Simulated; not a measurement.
The elements of this relaxed trial crystal are hidden behind letters.

```
lattice vectors (Å)
   4.0500    0.0000    0.0000
  -2.0250    3.5074    0.0000
   0.0000    0.0000    2.6420
fractional positions
X 0.0000 0.0000 0.0000
Z 0.5000 0.0000 0.5000
Z 0.0000 0.5000 0.5000
Z 0.5000 0.5000 0.5000
```

Computed with DFT PBE, scalar-relativistic, plane waves, PAW. The final run on the 4-atom cell used 420 eV, a Γ-centred 12×12×18 mesh, 0.10 eV smearing and no spin polarisation.

* Space group: P6/mmm (No. 191)
* Conventional cell: a = 4.050 Å, c = 2.642 Å
* Volume per atom: 9.38 Å³
* Density: 10.13 g/cm³
* Formation energy: −0.19 eV/atom
* Gap on the 12×12×18 mesh of the 4-atom cell: 0 eV (a metal)

Energies are uncorrected and count from the elements' standard states at the same level.

Problem. X is a d-block element of period 6 and Z is a p-block element of period 2. Which elements are they?

Solution. X = Ta, Z = O, so the formula is TaO3. Density times volume gives a mean mass of 10.13 × 9.38/1.6605 = 57.2 u per atom, and this set has 57.2 u. Around Ta lie 12 O at 2.42 Å and 2 Ta at 2.64 Å; O has 4 O at 2.02 Å, 4 Ta at 2.42 Å and 2 O at 2.64 Å. 

Spin–orbit coupling, which can matter for Ta, is left out. An odd number of electrons in the primitive cell allows no gap without spin; a larger cell or a magnetic state could open one. A structure relaxed within its symmetry needn't be a true minimum. Another cell of TaO3 relaxed alike, in Pm-3m, lies 2.06 eV/atom lower, so this cell isn't the stable form at this level.

Wall-clock times with 4 atoms in the input, where recorded: PBE single point (3 runs), 1.3 to 6 s each; PBE cell relaxation (4 runs), 8.9 to 33 s each. They ran on one thread of Arm Neoverse V1. Launch command: `dft run input.yaml --threads 1 --pin off --max-ram 2560MiB --backend cpu --events-out ev --progress --plain --runs-dir out`. The times give a sense of scale, and aren't a controlled comparison. The hosts were shared, and the program was a development build.
